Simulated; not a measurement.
Input:

Y:
```
Y
1.0
   -1.98638     1.98638     1.98638
    1.98638    -1.98638     1.98638
    1.98638     1.98638    -1.98638
Y
1
Direct
  0.00000   0.00000   0.00000
```

This is the PBEsol-relaxed structure.

Problem. All from DFT-PBEsol with PAW potentials, unless another level is named. Predict the density of states at the Fermi level.

Solution. 2.5 states/eV per atom (mean over ±0.08 eV).

Problem. And the gap with spin–orbit coupling?

Solution. none (metallic).

Space group Im-3m (bcc (W type)). The start of the workflow was typed in or built on a structure type; neither database checked (COD, Materials Project) lists it. It is not the phase usual at ambient conditions (space group No. 194). Symmetry was held in the PBEsol relaxation. At this level the phase is dynamically unstable (imaginary phonons). No spin polarisation was allowed. Spin–orbit coupling is left out wherever it is not named.

Potentials: the earlier of the program's two PAW sets. The files were generated under PBE; for other functionals the program regenerates the frozen cores, and for LDA and PBEsol the local potential too.
